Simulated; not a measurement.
CmSb, relaxed from a CuPt-type start to space group Fm-3m (read at 0.02 Å)

Method: PBEsol, scalar-relativistic; collinear spin; PAW, 420 eV, Γ-centred 8×8×8 mesh, 0.05 eV Gaussian smearing; PAW files: the program's generated set soft_2.

```
Cm Sb
1.0
     2.18913    1.26389    3.58794
    -2.18913    1.26389    3.58794
     0.00000   -2.52779    3.58794
Cm Sb
1 1
Direct
  0.50000 0.50000 0.50000
  0.00000 0.00000 0.00000
```

This is a trial structure: such lanthanide and actinide compounds mostly take the rock-salt structure.

```
Space group                          : R-3m (No. 166)
Volume                               : 29.78 Å³/atom
Band gap                             : zero (metallic)
Density of states at the Fermi level : about 0.2 states/(eV·atom)
Magnetic state                       : ferromagnetic (the only order tried)
Site spin moments                    : Cm 6.75; Sb -0.07 μB
Spin moment of the cell              : 6.96 μB
```

**Question.** Fill in the f electrons (orthogonalised atomic orbitals) (PBEsol).

**Answer.** Cm 7.18.

Hund's first rule gives Cm³⁺ with 7 f electrons 7 unpaired spins, a spin moment of 7 μB; the run has 6.75 μB on Cm (atomic spheres) and 7.18 f electrons on orthogonalised orbitals. The moment is close to the ion's, so in this run the shell is localised and nearly fully polarised.

Formal charges Cm³⁺, Sb³⁻ leave Cm³⁺ with an open 5f⁷ shell. The run still finds no gap: within 0.1 eV of the Fermi level the projected states are 56 % Cm 6d, 28 % Sb 5p, 14 % Cm 5f.

Without a U the 5f levels of Cm lie too near the Fermi level, so their share of the states there, and what hangs on it, is overstated. These numbers lack spin–orbit coupling. The run wasn't fully tested for a lower electronic state. Site moments are of spin, integrated over atomic spheres. Only parallel moments were tried, so the real magnetic order may be another.

The run behind this (2 atoms in its input, 2 SCF iterations) took 11 s on 4 threads (processor not recorded). The program was a development build.
